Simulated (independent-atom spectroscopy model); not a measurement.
## Microprobe k-ratios of MgV₂CoO₆

Material: MgV₂CoO₆, density 3.465 g/cm³ (from a DFT-relaxed cell). Simulated microprobe data: single-scattering Monte Carlo (8000 tracks, Dirac elastic cross sections, Joy-Luo stopping), k-ratios against notional pure-element standards, absorption on the way out, no fluorescence or Coster-Kronig feeding. H to Be give no line. Absorption of lines under 1 keV comes from tables that are poor there, so their k-ratios are uncertain by tens of per cent; lines near an edge of the matrix are ill-defined too.

Beam 20 keV at normal incidence, take-off angle 52.5°.

| line | mass share (%) | k-ratio | k / mass fraction | escaping fraction | mean depth (nm) |
| --- | --- | --- | --- | --- | --- |
| Mg Kα | 8.7 | 0.0388 | 0.45 | 0.35 | 900 |
| V Kα | 36.2 | 0.329 | 0.91 | 0.97 | 750 |
| Co Kα | 21.0 | 0.185 | 0.88 | 0.96 | 680 |
| O Kα | 34.1 | 0.0957 | 0.28 | 0.15 | 940 |

Run: 0.88 s of CPU time on 1 thread of Intel(R) Xeon(R) Processor @ 2.60GHz (shared host), peak memory 0.87 GiB. The time includes the standards where they had not yet been cached.
